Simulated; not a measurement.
A calculation with the unnamed code. Plane-wave DFT: an element X is put into a periodic supercell of the crystal below and the atoms relax. X is one of the candidates, and is told by the neutral defect's formation energy over the elements (uncorrected), its moments where the run had spin, and its relaxed neighbours, eight at most.

```
cell
1.0
     4.2300    0.0000    0.0000
     0.0000    4.2300    0.0000
     0.0000    0.0000    4.2300
La Pd
1 3
Direct
  0.0000 0.0000 0.0000
  0.0000 0.5000 0.5000
  0.5000 0.5000 0.0000
  0.5000 0.0000 0.5000
```

host atoms in supercell: 32
functional: PBE
wave cutoff: 420 eV
k mesh: 3, 3, 3
k shift: 0, 0, 0 mesh steps
gaussian smearing: 0.05 eV
start displacement: 0 angstrom
electrons started on: no chosen atoms
candidate elements: C, Na, Ca, Sc, Ti, Pb
found formation energy: 0.362 eV
found largest move from host sites: 0.178 angstrom

```csv
supercell vector,supercell times a (host cell vectors),supercell times b (host cell vectors),supercell times c (host cell vectors)
A,0,0,-2
B,0,-2,0
C,-2,0,0
```

```csv
change element,change kind,change place a (host cell vectors),change place b (host cell vectors),change place c (host cell vectors)
X,on Pd,0,-0.5,-0.5
```

```json
{"found neighbour element": "Pd", "found neighbour distance (angstrom)": "2.914"}
{"found neighbour element": "Pd", "found neighbour distance (angstrom)": "2.914"}
{"found neighbour element": "Pd", "found neighbour distance (angstrom)": "2.914"}
{"found neighbour element": "Pd", "found neighbour distance (angstrom)": "2.914"}
{"found neighbour element": "Pd", "found neighbour distance (angstrom)": "2.914"}
{"found neighbour element": "Pd", "found neighbour distance (angstrom)": "2.914"}
{"found neighbour element": "Pd", "found neighbour distance (angstrom)": "2.914"}
{"found neighbour element": "Pd", "found neighbour distance (angstrom)": "2.914"}
```

Task: Which element is X?

Result: Sc.

Caveats: the atoms kept the symmetry of the start, so a distorted state could lie lower; the supercell is small.

Wall-clock times: PBE cell relaxation (4 atoms), 3.3 s; PBE single point (32 atoms), 6 s; PBE relaxation (32 atoms), 56 s. They ran on 8 threads of Arm Neoverse V2. Launch command: `dft run input.yaml --threads 8 --pin off --max-ram 14336MiB --backend cpu --events-out ev --progress --plain --runs-dir out`. Each time covers all that its run computed. The machines were shared with other jobs. The program was a development build.
